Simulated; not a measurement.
Consider the following.

KCaF$_{3}$:
```yaml
crystal:
  lattice:
    - [4.41596, 0.00000, 0.00000]
    - [0.00000, 4.41596, 0.00000]
    - [0.00000, 0.00000, 4.41596]
  atoms:
    - { symbol: K, position: [0.50000, 0.50000, 0.50000] }
    - { symbol: Ca, position: [0.00000, 0.00000, 0.00000] }
    - { symbol: F, position: [0.00000, 0.50000, 0.00000] }
    - { symbol: F, position: [0.50000, 0.00000, 0.00000] }
    - { symbol: F, position: [0.00000, 0.00000, 0.50000] }
```

This is the r²SCAN-relaxed structure.

Problem. All from r²SCAN in a plane-wave PAW code, unless another level is named. Predict the Bader charges.

Solution. K +0.91, Ca +1.65, F -0.85 e.

Problem. Give the Born charges (a third of the trace).

Solution. K +1.17, Ca +2.30, F -1.16 e.

Space group Pm-3m (cubic perovskite). The workflow started from a Materials Project entry (that database holds measured and hypothetical structures alike); the Crystallography Open Database copy checked does not list it. Whether it is the stable phase at ambient conditions was not checked. Symmetry was held in the r²SCAN relaxation; of distortions, only those at the zone centre were tested, and some modes there are weakly imaginary.

Potentials: the later of the program's two PAW sets.
